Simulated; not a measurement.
FeSi in space group P2_13 (No. 198; Fe on 4a, Si on 4a) at seven volumes, LDA in a plane-wave PAW code, atoms relaxed at each in a fixed cubic cell. One row is withheld.

```tsv
V (Å³/atom)	P (GPa)
9.486	?
9.799	17.96
10.112	8.21
10.424	-0.01
10.737	-6.91
11.050	-12.68
11.363	-17.46
```

Problem. Fit the shown pressures and predict the withheld one.

Solution. Third-order Birch–Murnaghan: P = (3/2)B₀(x^(7/2) − x^(5/2))[1 + (3/4)(B′ − 4)(x − 1)] with x = (V₀/V)^(2/3). Least squares on the six rows gives V₀ = 10.424 Å³/atom, B₀ = 250.1 GPa, B′ = 4.90. At V = 9.486, x = 1.0649 and P = 29.73 GPa. The run itself gave 29.49 GPa.

The cell was relaxed with LDA under the symmetry of its start. The run is not spin-polarised.

Potentials: the later of the program's two PAW sets.
